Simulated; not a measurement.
Level of theory: DFT PBE, scalar-relativistic, plane waves, PAW. Settings: cutoff 420 eV, Γ-centred meshes spaced at most about 0.3 Å⁻¹, and about 0.25 Å⁻¹ or finer for metals (2π included), Gaussian smearing. Collinear spin in cells that started with moments and kept them past the coarse steps, no spin elsewhere.

Each of these unrelaxed guesses is relaxed in cell and atoms within its symmetry. A guess keeps its type if space group and coordination stay and the shape of the cell changes little (axis ratios within about 15 %, angles within 6°); the volume may change.

1. ZrNbTe3 (collinear spin from parallel moments)

Space group P4mm (No. 99). a = 4.686 Å, b = 4.686 Å, c = 5.044 Å, α = 90.00°, β = 90.00°, γ = 90.00°
```json
{"atom": "Zr", "site": "1b", "symmetry": "4mm", "x": "0.5000", "y": "0.5000", "z": "0.5251"}
{"atom": "Nb", "site": "1a", "symmetry": "4mm", "x": "0.0000", "y": "0.0000", "z": "0.0000"}
{"atom": "Te", "site": "1b", "symmetry": "4mm", "x": "0.5000", "y": "0.5000", "z": "0.9509"}
{"atom": "Te", "site": "2c", "symmetry": "2mm.", "x": "0.5000", "y": "0.0000", "z": "0.4742"}
```

2. CrB4 (collinear spin from parallel moments)

Space group Cmmm (No. 65). a = 3.838 Å, b = 4.998 Å, c = 5.260 Å, α = 90.00°, β = 90.00°, γ = 90.00°
```json
{"atom": "Cr", "site": "2b", "symmetry": "mmm", "x": "0.5000", "y": "0.0000", "z": "0.0000"}
{"atom": "B", "site": "8q", "symmetry": "..m", "x": "0.3123", "y": "0.8784", "z": "0.5000"}
```

3. Ga2As

Space group Fd-3m:1 (No. 227). a = 7.944 Å, b = 7.944 Å, c = 7.944 Å, α = 90.00°, β = 90.00°, γ = 90.00°
```json
{"atom": "Ga", "site": "16d", "symmetry": ".-3m", "x": "0.1250", "y": "0.6250", "z": "0.1250"}
{"atom": "As", "site": "8a", "symmetry": "-43m", "x": "0.5000", "y": "0.0000", "z": "0.5000"}
```

4. ScInNi4 (collinear spin from parallel moments)

Space group P4mm (No. 99). a = 5.448 Å, b = 5.448 Å, c = 3.177 Å, α = 90.00°, β = 90.00°, γ = 90.00°
| atom | site | symmetry | x | y | z |
| --- | --- | --- | --- | --- | --- |
| Sc | 1a | 4mm | 0.0000 | 0.0000 | 0.4435 |
| In | 1b | 4mm | 0.5000 | 0.5000 | 0.4621 |
| Ni | 4e | .m. | 0.3229 | 0.0000 | 0.8062 |

Problem. Which keep their type?

Solution. Guess 3 keeps its type.

| guess | kept | start group | end group | V start (Å³/atom) | V end | b/a and c/a, end over start | nearest neighbours start | nearest neighbours end |
| --- | --- | --- | --- | --- | --- | --- | --- | --- |
| 1 | no | P4mm | P4mm | 22.1 | 39.1 | 1.00, 1.31 | Nb 12, Te 1/2, Zr 5 | Nb 4, Te 1/4, Zr 5 |
| 2 | no | Cmmm | Cmmm | 10.1 | 11.8 | 0.90, 0.50 | B 2, Cr 12 | B 2, Cr 8 |
| 3 | yes | Fd-3m | Fd-3m | 20.9 | 19.8 | 1.00, 1.00 | As 16, Ga 6 | As 16, Ga 6 |
| 4 | no | P4mm | P4/mmm | 15.7 | 20.1 | - | In 10, Ni 2, Sc 4 | In 8, Ni 3, Sc 8 |

Neighbours count within 15 % of an atom's shortest distance; end groups are read at 0.02 Å (0.05 Å in metals).

Weakly bound directions are ill-defined at this level, which has no dispersion term (ZrNbTe3 P4mm). These runs have no spin–orbit coupling, which can matter for Te. Another magnetic order may lie lower. Trial moments died out on the coarse mesh in ScInNi4 P4/mmm; another magnetic start might hold. Cells relaxed within their symmetry can be saddle points.

In counts of neighbours, a slash parts the counts of unlike sites.

Wall-clock times, where recorded: PBE single point (6 atoms), 6.5 s on 4 threads; PBE cell relaxation (4 runs, 5 to 6 atoms), 15 s to 2.2 min each on 1 to 4 threads. They ran on AMD EPYC 9R45 (Zen 5) or Intel Xeon 6975P-C (Granite Rapids). Launch command of the longest: `dft run input.yaml --threads 1 --pin off --max-ram 2560MiB --backend cpu --events-out ev --progress --plain --runs-dir out`. This isn't a like-for-like benchmark. The hosts were shared, and the program was a development build.
